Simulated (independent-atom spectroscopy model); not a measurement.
# X-ray reflectivity of Zr / LiF / VO₂ / SrTiO₃

Simulated: specular X-ray reflectivity by Parratt recursion with Névot-Croce roughness and Henke factors; no beam divergence or background; θ is the grazing angle of incidence, not 2θ. Photon energy 8047.8 eV; layers from the top.

```
 layer  density (g/cm³)  thickness (nm)  roughness of its top (nm)
    Zr             5.71              21                       0.16
   LiF             2.32            30.6                       0.65
   VO₂             4.04            5.24                       0.47
SrTiO₃             5.12       substrate                       0.33
```

(θ (°), log₁₀ R): (0.070, -0.01), (0.090, -0.01), (0.110, -0.02), (0.130, -0.02), (0.150, -0.03), (0.170, -0.03), (0.190, -0.04), (0.210, -0.04), (0.230, -0.05), (0.250, -0.06), (0.270, -0.08), (0.290, -0.13), (0.310, -0.13), (0.330, -0.29), (0.350, -0.59), (0.370, -0.89), (0.390, -1.88), (0.410, -1.22), (0.430, -1.07), (0.450, -1.20), (0.470, -1.39), (0.490, -1.60), (0.510, -1.90), (0.530, -2.42), (0.550, -2.40), (0.570, -1.90), (0.590, -1.77), (0.610, -1.91), (0.630, -2.09), (0.650, -2.04), (0.670, -2.13), (0.690, -2.74), (0.710, -3.29), (0.730, -2.48), (0.750, -2.47), (0.770, -2.75), (0.790, -2.49), (0.810, -2.24), (0.830, -2.36), (0.850, -2.92)

The reflectivity stays below one half from 0.35° on. Away from its ends the grid shows 5 minima deeper than 0.02 in log₁₀ R, and log₁₀ R is -2.9 at 0.85°. Above the critical angle this step would barely resolve the fastest fringes.
